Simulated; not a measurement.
CdTe (wurtzite, P6_3mc) at seven volumes, plane-wave PAW HSE06, shape and atoms relaxed at each. One row is withheld.

| V (Å³/atom) | P (GPa) | gap on the k-mesh (eV) |
|---|---|---|
| 32.211 | 4.60 | 1.87 |
| 33.273 | 2.80 | 1.76 |
| 34.335 | ? | ? |
| 35.397 | 0.00 | 1.54 |
| 36.458 | -1.09 | 1.44 |
| 37.520 | -2.01 | 1.34 |
| 38.582 | -2.79 | 1.24 |

Question: Fit the shown pressures and predict the withheld one.

Answer: P = (3/2)B₀(x^(7/2) − x^(5/2))[1 + (3/4)(B′ − 4)(x − 1)] with x = (V₀/V)^(2/3). Least squares on the six rows gives V₀ = 35.395 Å³/atom, B₀ = 39.4 GPa, B′ = 4.55. At V = 34.335, x = 1.0205 and P = 1.28 GPa. The run itself gave 1.28 GPa.

Question: Do the same for the gap.

Answer: A parabola in y = ln(V/V₀) gives E_g = 1.54 + (-3.5)y + (0)y² eV; at y = -0.0304 that is 1.65 eV. The run gave 1.65 eV.

The first step of the workflow began from a Materials Project structure, measured or hypothetical; the Crystallography Open Database copy checked does not list it. It is not the phase usual at ambient conditions (space group No. 216). The cell was relaxed with HSE06 under the symmetry of its start; whether a distortion lowers the energy is not shown. Scalar-relativistic: spin–orbit coupling is off unless named, which matters more the heavier the elements.

Potentials: the earlier of the program's two PAW sets. The files were generated under PBE; for other functionals the program regenerates the frozen cores, and for LDA and PBEsol the local potential too.
